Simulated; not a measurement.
Input file for the program:

Input:
```yaml
crystal:
  lattice:
    - [3.7742540058, 0.0, 0.0]
    - [0.0, 3.7742540058, 0.0]
    - [0.0, 0.0, 3.7742540058]
  atoms:
    - { symbol: Si, position: [0.5, 0.5, 0.5] }
    - { symbol: Si, position: [0.0, 0.0, 0.0] }
    - { symbol: O, position: [0.25, 0.25, 0.25] }
    - { symbol: O, position: [0.25, 0.75, 0.75] }
    - { symbol: O, position: [0.75, 0.75, 0.25] }
    - { symbol: O, position: [0.75, 0.25, 0.75] }
kpoints:
  mp_grid: { grid: [7, 7, 7] }
  band_path:
    path:
      - [[0.0, 0.0, 0.0], [0.0, 0.5, 0.0], [0.5, 0.5, 0.0], [0.0, 0.0, 0.0], [0.5, 0.5, 0.5], [0.0, 0.5, 0.0]]  # Γ-X-M-Γ-R-X
      - [[0.5, 0.5, 0.5], [0.5, 0.5, 0.0]]  # R-M
      - [VBM, CBM]
    npoints: 18
hamiltonian:
  xc: r2scan
  pseudopotentials: { paw: { folder: ./paw }, kind: paw }
scf:
  n_extra_bands: 12
  convergence: { dr2_threshold: 0.0000000001 }
  occupations: { method: fixed }
checkpoint: { write: static.run }
output:
  forces: true
  stress: true
  eigenvalues: true
  cutoff_correction: 700 eV
  dos:
    e_range: [-15.0, 12.0]
    de: 0.05
    nscf_kmesh: { grid: [11, 11, 11] }
    projected: { site_lists: { cell: [O, Si] } }
```

Output (shortened):

```
Pseudopotential: Si, paw, valence charge 4
Pseudopotential: O, paw, valence charge 6
Functional definition: r2SCAN
Crystal: 6 atoms, lattice volume = 53.764 Å³
Basis set: ecut = 500 eV, 1357 PW (Γ), exchange–correlation on 120×120×120 points (64 copies of the dense FFT grid, shifted against one another)
Bands: 28, of which v1, the nominal top of the filled ones, is band 16 counted from 1 (15 counted from 0)
Symmetry: 48 space group operations
Space group: Pn-3m (ITA 224), of the structure as read, at distance tolerance 3.8e-5 Å
k-points: 20 of 343
SCF iter   1: F=—  HF=-3560.414467 eV  |F-HF|=—  |Δ(HF+E_count)|=         —  Δρ=1.53e-1  dr2=1.14e1  dr2_τ=1.29e0  ethr=3.10e-3  ⟨swp⟩=4.3  Hψ=2395  notcnv=0  defer=173
preconditioner: auto → Resta (q_TF=auto, 2.502 Å⁻¹)
SCF iter   2: F=—  HF=-3557.849099 eV  |F-HF|=—  |Δ(HF+E_count)|=    2.57e0  Δρ=5.02e-2  dr2=6.90e-1  dr2_τ=2.22e-1  ethr=3.10e-3  ⟨swp⟩=2.9  Hψ=1186  notcnv=0  defer=190
SCF iter   3: F=—  HF=-3558.127213 eV  |F-HF|=—  |Δ(HF+E_count)|=   2.78e-1  Δρ=2.51e-2  dr2=1.66e-1  dr2_τ=1.36e-2  ethr=2.16e-3  ⟨swp⟩=2.0  Hψ=481  notcnv=0  defer=187
SCF iter   4: F=—  HF=-3558.170949 eV  |F-HF|=—  |Δ(HF+E_count)|=   4.37e-2  Δρ=2.02e-3  dr2=1.29e-3  dr2_τ=1.90e-4  ethr=5.18e-4  ⟨swp⟩=2.5  Hψ=730  notcnv=0  defer=192
SCF iter   5: F=—  HF=-3558.171098 eV  |F-HF|=—  |Δ(HF+E_count)|=   1.49e-4  Δρ=3.15e-4  dr2=4.47e-5  dr2_τ=3.59e-6  ethr=4.05e-6  ⟨swp⟩=2.1  Hψ=751  notcnv=0  defer=197
SCF iter   6: F=—  HF=-3558.171110 eV  |F-HF|=—  |Δ(HF+E_count)|=   1.23e-5  Δρ=4.87e-5  dr2=6.57e-7  dr2_τ=5.98e-8  ethr=1.40e-7  ⟨swp⟩=2.2  Hψ=711  notcnv=0  defer=149
SCF iter   7: F=—  HF=-3558.171112 eV  |F-HF|=—  |Δ(HF+E_count)|=   1.95e-6  Δρ=4.75e-6  dr2=9.72e-9  dr2_τ=4.63e-10  ethr=2.05e-9  ⟨swp⟩=2.5  Hψ=871  notcnv=0  defer=135
SCF iter   8: F=—  HF=-3558.171112 eV  |F-HF|=—  |Δ(HF+E_count)|=  2.46e-10  Δρ=8.05e-7  dr2=2.79e-10  dr2_τ=1.41e-11  ethr=3.04e-11  ⟨swp⟩=2.6  Hψ=777  notcnv=0  defer=135
SCF iter   9: F=-3558.171112 eV  HF=-3558.171112 eV  |F-HF|=1.36e-12  |Δ(HF+E_count)|=  2.91e-11  Δρ=7.04e-8  dr2=1.98e-12  dr2_τ=1.69e-13  ethr=1.00e-12  ⟨swp⟩=12.6  Hψ=3685  notcnv=0
SCF 1 converged in 9 iterations: F = -3558.171112 eV  dr2 = 1.98e-12
NSCF: frozen V_eff on 20 k-points
NSCF: frozen V_eff on 20 k-points
NSCF: frozen V_eff on 20 k-points
NSCF: frozen V_eff on 10 k-points
NSCF: frozen V_eff on 7 k-points
NSCF: frozen V_eff on 6 k-points
NSCF: frozen V_eff on 6 k-points
NSCF: frozen V_eff on 6 k-points
NSCF: frozen V_eff on 3 k-points
NSCF: frozen V_eff on 129 k-points
NSCF: frozen V_eff on 56 k-points
SCF converged after 9 iterations
Free energy (F): -3558.171112 eV
Harris-Foulkes:  -3558.171112 eV  (|F-HF|=1.36e-12)
Internal energy: -3558.171112 eV  (E = F + TS)
E sigma→0 (E₀):  -3558.171112 eV
Estimated correction to a cutoff of 700 eV: -0.018642 eV
Fermi energy:    6.998131 eV
--- Per-component energies (eV) ---
  E_band       = -20.349127
  E_kinetic    = 786.318204
  E_local      = -1360.308775  (includes V_loc(G=0)·N_el)
  E_nonlocal   = 248.372755
  E_hartree    = 490.992317
  E_xc         = -394.034469
  E_vxc        = -518.157307  (∫ρ·V_xc dr)
  E_paw        = -1700.774371  (= ΣΔE_a)
  E_vpaw       = -189.845456  (= ΣTr[D̂ρ^β])
  E_aug_tail   = 0.001082  (compensation charges beyond the density's cutoff)
  E_vtau       = 31.285786  (kinetic-family band-sum trace: ∫τ·v_τ [+ j·A + Jᵃ·Aᵃ] dr)
  E_ewald      = -1628.457226
  E_core_change = -0.280631  (= ΣΔE_core)
  E_smearing   =  0.000000  (= −TS)
  E_closure    =  0.000000  (closes the sum)
  Σ components = -3558.171112   (vs F -3558.171112, Δ=0.00e0)
  [band-id]    e_kinetic+e_local+e_nonlocal+2·e_hartree+e_vxc+e_vpaw+e_augmentation_tail+e_vtau = -20.349077   (vs E_band -20.349127, Δ=5.05e-5)
--- Forces (eV/Å), atoms counted from 1 ---
  atom   1  Si     0.00000000     0.00000000     0.00000000
  atom   2  Si     0.00000000     0.00000000     0.00000000
  atom   3  O      0.00000000     0.00000000     0.00000000
  atom   4  O      0.00000000     0.00000000     0.00000000
  atom   5  O      0.00000000     0.00000000     0.00000000
  atom   6  O      0.00000000     0.00000000     0.00000000
  max |Σ_I F_I| component: 4.63e-18 eV/Å
--- Stress (GPa, compression-positive) ---
        0.011660       0.000000       0.000000
        0.000000       0.011660       0.000000
        0.000000       0.000000       0.011660
  P = ⅓ Tr σ = 0.0117 GPa (0.117 kbar)
--- Band table (eV; the first three rows and the last of 20) ---
  k-point 0: bands = ["-14.4229", "-11.4750", "-11.4750", "-11.4750", "-3.1991", "1.1512", "1.1512", "1.1512", "2.2611", "2.2611", "5.9426", "5.9426", "5.9426", "6.4812", "6.4812", "6.4812", "12.8095", "13.3847", "13.3847", "13.3847", "20.6393", "20.6393", …
  k-point 1: bands = ["-14.3079", "-11.6694", "-11.4663", "-11.4663", "-2.9891", "0.8943", "1.1286", "1.1286", "2.3999", "2.4042", "5.6907", "5.8425", "5.8425", "6.1161", "6.4031", "6.4031", "13.2908", "13.7049", "13.8605", "13.8605", "20.7424", "21.0328", …
  k-point 2: bands = ["-13.9737", "-12.1733", "-11.4465", "-11.4465", "-2.4172", "0.2177", "1.0728", "1.0728", "2.8049", "2.8230", "5.0442", "5.2815", "5.6781", "5.6781", "6.2112", "6.2112", "14.3734", "14.5282", "15.0212", "15.0212", "20.9162", "21.8616", …
  k-point 19: bands = ["-12.7305", "-12.1000", "-11.9653", "-11.9653", "-3.7311", "-0.2136", "-0.2121", "-0.2121", "3.4591", "3.5867", "3.5867", "6.2535", "6.2535", "6.9103", "6.9103", "6.9981", "15.1363", "17.7990", "18.0265", "18.0265", "20.0835", …
```

Cost: roughly 24 core-seconds on shared cores.

The first step of the workflow began from a Materials Project structure, measured or hypothetical; the Crystallography Open Database copy checked does not list it. It is not the phase usual at ambient conditions (space group No. 92, 152, 154). The cell was relaxed with r²SCAN under the symmetry of its start; phonons on a q-mesh show no instability.

Potentials: the earlier of the program's two PAW sets. The files were generated under PBE; for other functionals the program regenerates the frozen cores, and for LDA and PBEsol the local potential too.

The program is a plane-wave DFT code.
